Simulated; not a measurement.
With DFT-PBEsol with PAW potentials, FeCo in the CsCl type structure (Pm-3m) relaxes to a = 2.800 Å. Its formation energy from the elements is -0.028 eV/atom, with no fitted shifts.

Electronic character: metallic (no gap). The magnetic state found is ferromagnetic. The net moment is 2.22 μB per atom.

The bulk modulus is 2160 kbar.

Symmetry was held in the PBEsol relaxation. Magnetic state: ferromagnetic, chosen from 4 collinear starts compared on coarse meshes (ties went to the first, and starts can fall back to one state), not a proven ground state. Textbook magnetic order: ferromagnetic. The references are the lowest solids computed at this level, not always the standard phases.

Potentials: the earlier of the program's two PAW sets. The files were generated under PBE; for other functionals the program regenerates the frozen cores, and for LDA and PBEsol the local potential too.
